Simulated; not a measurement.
Gradients and hyperfine constants around a point defect in Li2O with an O vacancy

Defect: an O vacancy, cell charge +1, 23 atoms; a supercell of Li2O (antifluorite type, Fm-3m) built from a computed structure from the Materials Project (it need not be an observed phase), with the ions relaxed around the defect (PBE).

```
CELL_PARAMETERS angstrom
0.00000 4.65371 4.65371
4.65371 0.00000 4.65371
4.65371 4.65371 0.00000
ATOMIC_POSITIONS crystal
Li 0.37844 0.37844 0.37844
Li 0.37844 0.37844 0.86467
Li 0.37844 0.86467 0.37844
Li 0.40599 0.86467 0.86467
Li 0.86467 0.37844 0.37844
Li 0.86467 0.40599 0.86467
Li 0.86467 0.86467 0.40599
Li 0.86467 0.86467 0.86467
Li 0.13533 0.13533 0.13533
Li 0.13533 0.13533 0.59401
Li 0.13533 0.59401 0.13533
Li 0.13533 0.62156 0.62156
Li 0.59401 0.13533 0.13533
Li 0.62156 0.13533 0.62156
Li 0.62156 0.62156 0.13533
Li 0.62156 0.62156 0.62156
O 0.00000 0.00000 0.50000
O 0.00000 0.50000 0.00000
O 0.00000 0.50000 0.50000
O 0.50000 0.00000 0.00000
O 0.50000 0.00000 0.50000
O 0.50000 0.50000 0.00000
O 0.50000 0.50000 0.50000
```

Atoms are numbered from 1 in the order listed; like atoms form one site, named after its first atom.

The vacancy sits at fractional position (0.0000, 0.0000, 0.0000).

Level of theory: DFT, PBE, plane waves and PAW, scalar-relativistic, collinear spin, 420 eV cutoff, Γ-centred 4×4×4 k-points, Fermi–Dirac smearing 0.01 eV, cell charge +1. Start moments as typed (μB): 0 0 0 0.5 0 0.5 0.5 0.5 0.5 0.5 0.5 0 0.5 0 0 0 0 0 0 0 0 0 0 by atom.

Conventions: |V_zz| ≥ |V_yy| ≥ |V_xx|, η = (V_xx − V_yy)/V_zz, C_Q = eQV_zz/h.

Moments used: Q(7Li) = -40.10 mb; Q(17O) = -25.58 mb.

A_iso = (2μ₀/3) g_e μB g_N μN ρ_s(0)/(2S h), the Fermi-contact part, from the all-electron spin density at the nucleus; none is given for heavy atoms that carry spin.

(1) What gradients do the nuclei at and around the defect feel?

Answers

(1) The cell carries 1 unpaired electron (S = 1/2).

```json
{"site": "Li4", "atoms alike": "8", "distance (Å)": "2.18", "V_zz (10²¹ V/m²)": "0.29", "η": "0.00", "C_Q (MHz)": "-0.282", "m (μB)": "0.01", "A_iso (MHz)": "22.4 (7Li)"}
{"site": "O17", "atoms alike": "6", "distance (Å)": "3.29", "V_zz (10²¹ V/m²)": "-0.28", "η": "0.51", "C_Q (MHz)": "0.172", "m (μB)": "0.02", "A_iso (MHz)": "-9.0 (17O)"}
{"site": "Li1", "atoms alike": "8", "distance (Å)": "3.87", "V_zz (10²¹ V/m²)": "-0.029", "η": "0.00", "C_Q (MHz)": "0.028", "m (μB)": "0.00", "A_iso (MHz)": "-0.3 (7Li)"}
{"site": "O23", "atoms alike": "1", "distance (Å)": "4.65", "V_zz (10²¹ V/m²)": "0.00", "η": "–", "C_Q (MHz)": "0", "m (μB)": "0.00", "A_iso (MHz)": "-3.9 (17O)"}
```

In the pure host every site is cubic and has no gradient, so all of these come from the defect and its images; values under about 0.05 can also be noise of the relaxation.

The defect repeats with the cell of 23 atoms, so it feels its images. O17, Li1 and O23 lie about as near to a second image as to the first, so V_zz and η there (zeros too) aren't those beside a lone defect. The relaxation keeps the symmetry of the vacancy's site, so distortions that break it, Jahn–Teller ones too, aren't explored. A uniform background compensates the cell's charge. With these PAW files V_zz is typically within 2 to 3 % of all-electron values, but misses above 10 % occur on Li. With a gap of 0.3 eV on this mesh, small gradients can still move by 0.1 × 10²¹ V/m² or more as the k-mesh gets denser. The cell keeps the host's lattice, and with the defect in it the PBE pressure is 9 GPa (in a charged cell this depends on the convention for the mean potential). Semilocal functionals spread defect spins too far and underestimate core polarisation.

Cost: the run behind this (23 atoms in its input) took 74 s on one thread of Arm Neoverse V2. The command was `dft run input.yaml --threads 1 --pin off --max-ram 3072MiB --backend cpu --events-out ev --progress --plain --runs-dir out`. The machine was shared with other jobs. The program was a development build.
